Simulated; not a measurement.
Zr (hcp (Mg type)), relaxed and computed with several functionals (plane waves, PAW).

| functional | a (Å) | c (Å) | V (Å³/atom) |
|---|---|---|---|
| LDA | 3.143 | 5.092 | 21.79 |
| PBEsol | 3.184 | 5.119 | 22.47 |
| r²SCAN+D4 | ___ | ___ | ___ |
| r²SCAN | 3.247 | 5.152 | 23.51 |
| PBE | 3.232 | 5.171 | 23.39 |

Task: What belongs in the gaps?

Result: 
- r²SCAN+D4, a (Å): 3.242
- r²SCAN+D4, c (Å): 5.145
- r²SCAN+D4, V (Å³/atom): 23.41

All cells were relaxed under the symmetry of their starts (and spin orders); stability against distortions was not tested throughout. Rows with no word on spin ran without spin polarisation. Spin–orbit coupling is left out wherever it is not named.

Potentials: the earlier of the program's two PAW sets. The files were generated under PBE; for other functionals the program regenerates the frozen cores, and for LDA and PBEsol the local potential too.

The program is a plane-wave DFT code.
